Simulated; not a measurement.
The relaxed structure here is a generated cell of SiW2: the first start was made by a random draw of sites in a space group, and the end was not matched to a known phase here, so it may be hypothetical.

A relaxed structure of SiW$_{2}$. Space group P3m1 (No. 156). Computed with r2SCAN (plane waves to 500 eV, PAW, scalar-relativistic).

```cif
data_Si2W4
_chemical_formula_sum 'Si2 W4'
_space_group_name_H-M_alt 'P3m1'
_space_group_IT_number 156
_space_group_name_Hall 'P 3 -2"'
_cell_length_a 5.33265
_cell_length_b 5.33265
_cell_length_c 6.44638
_cell_angle_alpha 90.000
_cell_angle_beta 90.000
_cell_angle_gamma 120.000
loop_
_atom_site_label
_atom_site_type_symbol
_atom_site_symmetry_multiplicity
_atom_site_Wyckoff_symbol
_atom_site_fract_x
_atom_site_fract_y
_atom_site_fract_z
_atom_site_occupancy
Si1 Si 1 c 0.66667 0.33333 0.23196 1
Si2 Si 1 a 0.00000 0.00000 0.91181 1
W1 W 3 d 0.00856 0.50428 0.92305 1
W2 W 1 c 0.66667 0.33333 0.62184 1
```

For SiW2, the volume per atom is 26.46 Å³ and the band gap comes out as zero (metallic). The density of states at the Fermi level is about 1.1 states/eV/atom (0.05 eV Fermi–Dirac broadening, 10×10×7 k-mesh) and the shortest distances is W–W 2.50 Å; Si–W 2.51 Å. The k-mesh comes out as 10×10×7.

Band energies at high-symmetry points (eV from the Fermi level; labels of this space group; no spin-orbit coupling), from −5 eV up to 2.1 eV:

| point | energies |
|---|---|
| Γ | -4.54 -4.31 -4.31 -2.89 -2.89 -2.74 -1.75 -1.75 -1.60 -1.60 -1.09 -0.04 -0.04 1.26 1.61 1.61 |
| M | -4.20 -3.99 -3.81 -3.61 -2.72 -2.29 -1.96 -1.83 -1.73 -1.47 -1.18 -1.14 -0.52 -0.18 0.78 0.92 1.65 1.72 |
| K | -4.79 -3.98 -3.58 -3.07 -3.01 -2.73 -2.69 -2.00 -1.60 -1.26 -0.98 -0.81 -0.38 0.11 0.40 0.75 1.04 |
| A | -4.37 -4.37 -3.35 -2.96 -2.73 -2.73 -1.99 -1.99 -1.58 -1.58 -1.39 0.51 0.51 0.88 1.40 1.40 2.05 2.05 |
| L | -4.53 -4.05 -3.61 -3.31 -2.52 -2.16 -2.00 -1.83 -1.74 -1.58 -1.03 -1.01 -0.19 0.00 0.62 0.88 1.39 1.66 1.71 |
| H | -4.00 -3.56 -3.11 -2.92 -2.40 -2.08 -1.92 -1.79 -1.50 -0.77 -0.72 0.03 0.11 0.48 0.72 0.87 1.51 1.86 |

No spin polarisation in the result.

The run could not lose the symmetry of its start: the end is stationary, and may be a saddle point rather than a minimum.
